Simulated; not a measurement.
A starting guess for NiGe:

```xyz
2
Lattice="2.8814 0.0000 0.0000 0.0000 2.8814 0.0000 0.0000 0.0000 2.8814" Properties=species:S:1:pos:R:3 pbc="T T T"
Ni     0.0000     0.0000     0.0000
Ge     1.4407     1.4407     1.4407
```
Starting moments (μB, in the order of the atoms Ni Ge): 2.0 0.0.

What pressure does r²SCAN (plane waves, PAW) find here?

10.3 GPa.

Cell and atoms are relaxed under the start's symmetry. What changes?

The volume grows by 6.1 % and the energy changes by -23 meV/atom; space group Pm-3m. Structure at the end of this first relaxation, on a coarse k-mesh:
```xyz
2
Lattice="2.9391 0.0000 0.0000 0.0000 2.9391 0.0000 0.0000 0.0000 2.9391" Properties=species:S:1:pos:R:3 pbc="T T T"
Ni     0.0000     0.0000     0.0000
Ge     1.4696     1.4696     1.4696
```

The cell is a constructed one: a structure type filled with these elements; neither database checked (COD, Materials Project) lists it. COD files the formula under space group No. 62, so this cell is another polymorph or a model. Whether it is the stable phase at ambient conditions was not checked. Symmetry was held in the r²SCAN relaxation; its stability against distortions is not shown here. The workflow began spin-polarised and lost its moments.

Potentials: the later of the program's two PAW sets.
